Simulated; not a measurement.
Values for one crystal, relaxed and computed with plane-wave PAW r²SCAN; other levels are named.

| Item | Value |
|---|---|
| Volume per atom | 16.04 Å³ |
| Electronic character | metallic (no gap) |
| Formation energy from the elements (no fitted shifts) | -0.20 eV/atom |
| Bulk modulus (Birch–Murnaghan fit) | 161 GPa |
| Pressure derivative B′ | 4.6 |
| Density of states at the Fermi level | 0.41 states/eV per atom (mean over ±0.08 eV) |
| Gap with spin–orbit coupling | none (metallic) |

Which of these materials gives this?
A) BRh, NiAs type
B) Y3GaC, anti-perovskite
C) TaGe2, P6_222 (Ta on 3d, Ge on 6j)
D) ZnO, CsCl type

C, TaGe2, P6_222 (Ta on 3d, Ge on 6j)

The workflow started from a Materials Project entry (that database holds measured and hypothetical structures alike); the Crystallography Open Database files this formula in space group No. 180, but the cells were not matched. Its standing as an ambient phase is unchecked. The cell was relaxed with r²SCAN under the symmetry of its start; its stability against distortions is not shown here. The run is not spin-polarised. The references are the lowest solids computed at this level, not always the standard phases. Scalar-relativistic: spin–orbit coupling is off unless named, which matters more the heavier the elements.

Potentials: the later of the program's two PAW sets.
